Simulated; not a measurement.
Monolayer C (buckled pentagonal (penta-graphene)-type, P-42_1m in the vacuum cell, 6 atoms) under equal strain ε along x and y, atoms relaxed, r²SCAN+D4 (plane waves, PAW). Strained cells keep their six atoms and symmetry, so the layer's own buckling relaxes with strain, but rippling that breaks the symmetry or needs a larger cell is not allowed; words on stability below refer to the unstrained layer.

```tsv
ε (%)	tension xx (N/m)
-4	-11.30
-2	?
0	0.00
2	4.95
4	9.41
```

Question: Fit the shown tensions and predict the withheld one.

Answer: A parabola gives σ = 0.00 + 258.9ε + (-593)ε² N/m, whose slope estimates C11 + C12. At ε = -0.02 that is -5.42 N/m. The run itself gave -5.42 N/m.

The layer was typed in or built on a layer type; whether it exists free-standing was not checked. The r²SCAN+D4 relaxation kept the symmetry of its start; its stability against distortions is not shown here.

Potentials: the later of the program's two PAW sets.
